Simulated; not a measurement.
K2NaCuF6:
```
CELL_PARAMETERS angstrom
      0.00000     4.09344     4.09344
      4.09344     0.00000     4.09344
      4.09344     4.09344     0.00000
ATOMIC_POSITIONS crystal
  K  0.25000 0.25000 0.25000
  K  0.75000 0.75000 0.75000
  Na 0.50000 0.50000 0.50000
  Cu 0.00000 0.00000 0.00000
  F  0.76948 0.23052 0.76948
  F  0.23052 0.76948 0.23052
  F  0.76948 0.23052 0.23052
  F  0.23052 0.76948 0.76948
  F  0.76948 0.76948 0.23052
  F  0.23052 0.23052 0.76948
```
The run started spin-polarised and ended ferromagnetic.

Relaxed with r²SCAN.

Problem. Give charges and volumes of the independent atoms from Bader basins, with the unnamed program at the r²SCAN level (PAW).

Solution. 

```
atom  Bader charge (e)  Bader volume (Å³)
----  ----------------  -----------------
K1               +0.90               18.5
Na3              +0.90                7.3
Cu4              +1.75                6.9
F5               -0.74               14.3
```

Space group Fm-3m. The workflow started from a Materials Project entry (that database holds measured and hypothetical structures alike); the Crystallography Open Database copy checked does not list it. Whether it is the stable phase at ambient conditions was not checked. The r²SCAN relaxation kept the symmetry of its start; whether a distortion lowers the energy is not shown. The final state is ferromagnetic, chosen from 3 collinear starts compared on coarse meshes (ties went to the first, and starts can fall back to one state), not a proven ground state. Other orbital occupations within this spin state were not tried. No Hubbard U is applied.

Potentials: the later of the program's two PAW sets.
